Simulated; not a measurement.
W₂NS₂:
```xyz
5
Lattice="3.0239 0.0000 0.0000 -1.5119 2.6187 0.0000 0.0000 0.0000 39.0000" Properties=species:S:1:pos:R:3 pbc="T T F"
S      0.0000     1.7458    16.4362
W      1.5119     0.8729    18.0549
N      0.0000     0.0000    19.6565
W      0.0000     1.7458    20.9309
S      0.0000     0.0000    22.5638
```
The layer is periodic in x and y and isolated along z.

Relaxed with PBE.

Q: All from DFT-PBE with PAW potentials, unless another level is named. Give the electronic character.

A: metallic.

Q: What about the work function?

A: 4.17 from the upper, 5.01 eV from the lower vacuum level.

Q: Next, the gap with spin–orbit coupling?

A: none.

Space group P3m1 (M2XT2 MXene (mixed sites)-type). The layer was typed in or built on a layer type; whether it exists free-standing was not checked. The PBE relaxation kept the symmetry of its start. At this level the flat layer is dynamically unstable (imaginary phonons). The workflow began spin-polarised and lost its moments. Scalar-relativistic: spin–orbit coupling is off unless named, which matters more the heavier the elements.

Potentials: the later of the program's two PAW sets.
